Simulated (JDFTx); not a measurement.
| Item | Result |
|---|---|
| surface | Ti(1 0 -1 0) |
| bulk | Ti, P6/mmm, lattice of mp-72 (not re-optimised) |
| slab | 5 atoms in 5 planes, 1x1, 5.1 Å between the outermost planes |
| in-plane cell | 2.826 × 4.567 Å, 12.91 Å² |
| cell height | 21.3 Å |
| sampling | 8×6×1 k mesh, Fermi smearing 0.01 Ha, no spin polarisation |

This isn't the element's usual form at ambient conditions.

Profiles through the double layer of this slab, charged, in CANDLE, water, 0.5 M NaF; PBE, GBRV ultrasoft potentials, plane waves to 20/100 Ha, JDFTx (a modified build). z is the height above the outermost atoms, φ the plane-averaged electrostatic potential energy of an electron (zero in the bulk liquid), ρ_b the bound charge of solvent and ions, s the cavity shape function (0 in the solid, 1 in the liquid).

```
z (Å)  n (e/Å³)     s  φ (eV)  ρ_b (10⁻³ e/Å³)
-----  --------  ----  ------  ---------------
1.01     0.0558  0.00  -2.679            -0.30
1.45     0.0163  0.00  -1.033            -8.14
1.90     0.0050  0.03  -0.248           -12.51
2.34     0.0015  0.21  -0.132            -1.18
2.78     0.0004  0.49  -0.103             0.09
3.23     0.0001  0.77  -0.088             0.02
3.67     0.0001  0.96  -0.078             0.00
4.12     0.0000  1.00  -0.071             0.00
4.56     0.0000  1.00  -0.064            -0.01
5.00     0.0000  1.00  -0.058            -0.01
5.45     0.0000  1.00  -0.052            -0.01
5.89     0.0000  1.00  -0.047            -0.01
6.33     0.0000  1.00  -0.042            -0.01
6.78     0.0000  1.00  -0.038            -0.01
7.22     0.0000  1.00  -0.034            -0.01
7.67     0.0000  1.00  -0.031            -0.01
```

Question: Is the electrode positively or negatively charged, and roughly by how much?

Answer: Positively: σ = 15.8 μC/cm² per face. The liquid's bound charge is of the opposite sign overall, and far from the surface φ decays with the screening length (4.3 Å).
